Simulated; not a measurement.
# Energy ranking of LaZrN₂ structures

All numbers below come from DFT PBE, scalar-relativistic, plane waves, PAW. Settings: cutoff 420 eV, Γ-centred meshes spaced at most about 0.3 Å⁻¹, and about 0.25 Å⁻¹ or finer for metals (2π included), Gaussian smearing. Spin is collinear in cells that carry moments; the others ran without spin or lost their moments.

Formation energies are uncorrected and refer to the elements' standard structures at the same level (N₂ as a molecule).

Temperature and zero-point effects are left out. The comparison covers the computed candidates alone. A magnetic state wasn't ruled out in cells without spin, among them P4mm, P4/mmm at 16.3 Å³/atom, P-4m2, P-3m1, P4/mmm at 13.3 Å³/atom and others. The magnetic state reached may not be the lowest.

Invented guesses were relaxed alike, and ends that match in structure, energy and magnetic state were merged. ΔE counts from the first row. Coordination counts N atoms around La and Zr (those within 1.25 times the shortest such distance or 1.15 times the sum of covalent radii; the shortest distance is added where it is long for a bond). The ends were matched against large subsets of the Crystallography Open Database and the Materials Project, so a missing match doesn't prove that a structure is unreported.

```tsv
#	reached from	type and space group	atoms	Å³/atom	coordination	ΔE (meV/atom)	gap on mesh (eV)	moments	in databases
1	a relaxed cell, shaken at random and relaxed again	P4mm (No. 99)	4	16.9	La 4, Zr 4	0	0.00	none	no match
2	SrFeO2 type (P4/mmm)	P4/mmm (No. 123)	4	16.3	La 8, Zr 4	53	0.00	none	no match
3	ZnSnP2 type (P-4m2)	P-4m2 (No. 115)	4	18.5	La 4, Zr 4	71	0.00	none	no match
4	TlCrTe2 type (P-3m1)	P-3m1 (No. 164)	4	15.0	La 6, Zr 6	85	0.00	none	no match
5	Mg2AgPd type (P4/mmm)	P4/mmm (No. 123)	4	13.3	La 8, Zr 8	590	0.00	none	no match
6	HfAl2Zn type (P4/mmm)	P4/mmm (No. 123)	4	13.7	La 8, Zr 8	792	0.00	none	no match
7	random cell	P6/mmm (No. 191)	4	26.8	La 6, Zr 12 from 4.5 Å	2872	0.00	parallel, 1.7 μB	no match
```

The lowest: Space group P4mm (No. 99), tetragonal, a = 4.272 Å, c = 3.698 Å. La has 4 N at 2.51 Å, 4 N at 3.20 Å, 4 Zr at 3.43 Å and 4 Zr at 3.67 Å; Zr is surrounded by 4 N at 2.16 Å, 4 La at 3.43 Å and 4 La at 3.67 Å; N is surrounded by 2 Zr at 2.16 Å and 2 La at 2.51 Å. Its energy over the elements is −1.30 eV/atom. It lies below the elements, which doesn't yet make it stable against other compounds or structures. An observed structure of this formula, if there is one, may be missing.

```yaml
crystal:
  lattice:
    - [4.27165, 0.00000, 0.00000]
    - [0.00000, 4.27165, 0.00000]
    - [0.00000, 0.00000, 3.69804]
  atoms:
    - { symbol: La, position: [0.00000, 0.00000, 0.41318] }
    - { symbol: Zr, position: [0.50000, 0.50000, 0.97472] }
    - { symbol: N, position: [0.00000, 0.50000, 0.05661] }
    - { symbol: N, position: [0.50000, 0.00000, 0.05661] }
```

The second: Space group P4/mmm (No. 123), tetragonal, a = 4.315 Å, c = 3.505 Å. La is surrounded by 8 N at 2.78 Å, 2 La at 3.50 Å and 8 Zr at 3.52 Å; Zr has 4 N at 2.16 Å, 2 Zr at 3.50 Å and 8 La at 3.52 Å; N has 2 Zr at 2.16 Å and 4 La at 2.78 Å. Counting N atoms around La and Zr, the first has La 4, Zr 4 and the second has La 8, Zr 4. Shaken at random and relaxed again, row 2 falls into row 1, 53 meV/atom lower, so it is a saddle point or a shallow minimum. Cells without such a test can be saddle points. Some structure types and database cells were kept out of the candidates from the start, so a known form may be missing.
